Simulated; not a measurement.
The relaxed structure here is a generated cell of Al2Cu: the first start was made by placing the elements on the sites of a structure type, and the end was not matched to a known phase here, so it may be hypothetical. Known forms of Al2Cu include space group No. 140.

A relaxed structure of Al₂Cu. Space group P4₂/mnm (No. 136). The numbers are results of r2SCAN (plane waves to 500 eV, PAW, scalar-relativistic), not measurements.

```cif
data_Al4Cu2
_chemical_formula_sum 'Al4 Cu2'
_space_group_name_H-M_alt 'P 1'
_space_group_IT_number 1
_cell_length_a 5.97896
_cell_length_b 5.97896
_cell_length_c 2.94394
_cell_angle_alpha 90.000
_cell_angle_beta 90.000
_cell_angle_gamma 90.000
loop_
_space_group_symop_operation_xyz
  'x, y, z'
loop_
_atom_site_label
_atom_site_type_symbol
_atom_site_fract_x
_atom_site_fract_y
_atom_site_fract_z
_atom_site_occupancy
Al1 Al 0.22318 0.77682 0.50000 1
Al2 Al 0.27682 0.27682 0.00000 1
Al3 Al 0.72318 0.72318 0.00000 1
Al4 Al 0.77682 0.22318 0.50000 1
Cu1 Cu 0.50000 0.50000 0.50000 1
Cu2 Cu 0.00000 0.00000 0.00000 1
```

For Al2Cu, the volume per atom is 17.54 Å³. The band gap comes out as zero (metallic) and the density of states at the Fermi level is about 0.29 states/eV/atom (0.05 eV Fermi–Dirac broadening, 8×8×16 k-mesh). The shortest distances is Al–Cu 2.34 Å; Al–Al 2.94 Å; Cu–Cu 2.94 Å and the k-mesh is 8×8×16.

Band energies at high-symmetry points (eV from the Fermi level; labels of this space group; no spin-orbit coupling), from −5 eV up to 1.3 eV:

| point | energies |
|---|---|
| Γ | -4.76 -4.41 -4.38 -4.29 -4.06 -4.06 -3.81 -3.81 -2.10 -2.10 -2.01 -0.01 1.26 |
| X | -5.00 -5.00 -4.56 -4.56 -4.06 -4.06 -3.94 -3.94 -3.82 -3.82 -3.56 -3.56 0.66 0.66 |
| M | -4.86 -4.86 -4.48 -4.48 -4.41 -4.41 -4.06 -4.06 -3.81 -3.81 -0.84 -0.84 |
| Z | -4.71 -4.71 -4.61 -4.61 -4.27 -4.27 -3.52 -3.52 -1.82 -1.82 -1.63 -1.63 -1.09 -1.09 1.26 1.26 |
| R | -4.62 -4.62 -4.59 -4.59 -4.37 -4.37 -4.23 -4.23 -2.65 -2.65 -1.25 -1.25 -0.32 -0.32 1.22 1.22 |
| A | -4.87 -4.87 -4.86 -4.86 -4.22 -4.22 -3.62 -3.62 -2.55 -2.55 -2.38 -2.38 -2.04 -2.04 |

No spin polarisation in the result.

The run could not lose the symmetry of its start: the end is stationary, and may be a saddle point rather than a minimum.
